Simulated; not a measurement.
An input:

Input:
```yaml
crystal:
  lattice:
    - [3.9162686385, 0.0, 0.0]
    - [0.0, 3.9162686385, 0.0]
    - [0.0, 0.0, 5.5211494909]
  atoms:
    - { symbol: Si, position: [0.5, 0.0, 0.7558890978] }
    - { symbol: Si, position: [0.0, 0.0, 0.0] }
    - { symbol: Si, position: [0.0, 0.5, 0.2441109022] }
    - { symbol: Ge, position: [0.5, 0.5, 0.5] }
kpoints:
  mp_grid: { grid: [7, 7, 5] }
basis: { xc_grid: 2 }
hamiltonian:
  xc: pbe
  pseudopotentials: { kind: paw }
scf:
  occupations: { method: gaussian, width: 0.01 }
relax:
  f_tol: 0.01
  max_steps: 60
  cell: { stress_tol: 0.008 }
output: { eigenvalues: true }
```

Q: How many symmetry operations and irreducible k-points will the run report?

A: 8 operations, 30 of 245 k-points.

Q: With a cutoff of 420 eV, how many plane waves at Γ?

A: 1675.

It took around 18 core-seconds (rough) on shared server cores.

Space group P-4m2. The start of the workflow was typed in or built on a structure type; neither database checked (COD, Materials Project) lists it. Its standing as an ambient phase is unchecked. The PBE relaxation kept the symmetry of its start; whether a distortion lowers the energy is not shown.

Potentials: the later of the program's two PAW sets.

The program is a plane-wave DFT code.
